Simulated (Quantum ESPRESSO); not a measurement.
pw.x input (Quantum ESPRESSO 7.5; PBEsol, PseudoDojo standard norm-conserving files, fully relativistic):

```
&CONTROL
  calculation = 'scf'
  pseudo_dir = './pseudo'
  outdir = './out'
  tprnfor = .true.
  tstress = .true.
/
&SYSTEM
  ibrav = 0
  nat = 2
  ntyp = 2
  ecutwfc = 80.0
  ecutrho = 320.0
  occupations = 'smearing'
  smearing = 'fd'
  degauss = 0.002
  nbnd = 36
  noncolin = .true.
  lspinorb = .true.
  assume_isolated = '2D'
/
&ELECTRONS
  conv_thr = 2e-10
/
ATOMIC_SPECIES
Sb 121.7600 Sb.upf
Bi 208.9804 Bi.upf
CELL_PARAMETERS angstrom
  4.166349987212   0.000000000000   0.000000000000
 -2.083174993606   3.608164929983   0.000000000000
  0.000000000000   0.000000000000  14.600000000000
ATOMIC_POSITIONS crystal
Sb   0.333333333000   0.666666667000   0.057225268400
Bi   0.000000000000   0.000000000333  -0.057225268400
K_POINTS automatic
12 12 1 0 0 0
```

End of the output:

```
     total energy              =    -344.46557252 Ry
     estimated scf accuracy    <          2.9E-09 Ry
     total energy              =    -344.46557252 Ry
     estimated scf accuracy    <          9.7E-10 Ry
     total energy              =    -344.46557252 Ry
     estimated scf accuracy    <          3.2E-10 Ry
[...]
     the Fermi energy is    -3.7842 ev
!    total energy              =    -344.46557252 Ry
     estimated scf accuracy    <          1.8E-12 Ry
     smearing contrib. (-TS)   =      -0.00000065 Ry
     internal energy E=F+TS    =    -344.46557187 Ry
     The total energy is F=E-TS. E is the sum of the following terms:
     one-electron contribution =   -1138.96825838 Ry
     hartree contribution      =     570.43014959 Ry
     xc contribution           =     -87.00603738 Ry
     ewald contribution        =     311.07857430 Ry
     convergence has been achieved in  12 iterations
     Forces acting on atoms (cartesian axes, Ry/au):
     atom    1 type  1   force =     0.00000000    0.00000000    0.00407943
     atom    2 type  2   force =     0.00000000    0.00000000   -0.00407943
     Total force =     0.005769     Total SCF correction =     0.000015
```
In a gapped system the printed Fermi energy is only some level inside the gap.

Geometry relaxed with PBEsol.
